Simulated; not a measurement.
TiPbO3 (cubic perovskite)

```cif
data_O3PbTi
_chemical_formula_sum 'Pb1 Ti1 O3'
_space_group_name_H-M_alt 'P 1'
_space_group_IT_number 1
_cell_length_a 3.91951
_cell_length_b 3.91951
_cell_length_c 3.91951
_cell_angle_alpha 90.000
_cell_angle_beta 90.000
_cell_angle_gamma 90.000
loop_
_space_group_symop_operation_xyz
  'x, y, z'
loop_
_atom_site_label
_atom_site_type_symbol
_atom_site_fract_x
_atom_site_fract_y
_atom_site_fract_z
_atom_site_occupancy
Pb1 Pb 0.00000 0.00000 0.00000 1
Ti1 Ti 0.50000 0.50000 0.50000 1
O1 O 0.00000 0.50000 0.50000 1
O2 O 0.50000 0.50000 0.00000 1
O3 O 0.50000 0.00000 0.50000 1
```

This relaxed cell (volume V₀) is scaled evenly in all directions, its shape held. Symmetry pins the atoms to their sites.

These are PBEsol (plane waves to 420 eV, PAW, scalar-relativistic) values and carry that method's errors. k mesh 9×9×9 (Γ-centred), Fermi-Dirac smearing 0.05 eV. E stands for the smeared free energy. Compression counts positive. Spin-orbit coupling is left out, though Pb is heavy. The PAW data are the program's earlier set. This is a high-temperature form of TiPbO3. TiPbO3 is run without spin polarisation. TiPbO3 was relaxed with its symmetry unable to fall. The zero of ΔE is the relaxed starting cell.

```tsv
V/V₀	ΔE (eV/atom)	P (GPa)
0.900	0.0868	25.4
0.925	0.0465	17.7
0.950	0.0197	11.0
0.975	0.0047	5.1
1.000	0.0000	0.0
1.025	0.0043	-4.5
1.050	0.0164	-8.3
1.075	0.0353	-11.7
1.100	0.0602	-14.7
```

What the scan shows:

```
Item                                                      Result
-------------------------------------------------  -------------
Pressure at the smallest volume                         25.4 GPa
Energy cost of the largest compression             86.8 meV/atom
Energy cost of the largest expansion               60.2 meV/atom
Bulk modulus B₀ (third-order Birch-Murnaghan fit)        191 GPa
Pressure derivative B₀′ (fit)                                4.5
Equilibrium volume of the fit                      12.04 Å³/atom
Pressure for 5 % compression (fit)                      11.0 GPa
```

(Under strain, the slope of the energy per volume gives the stress and its curvature an elastic modulus.)
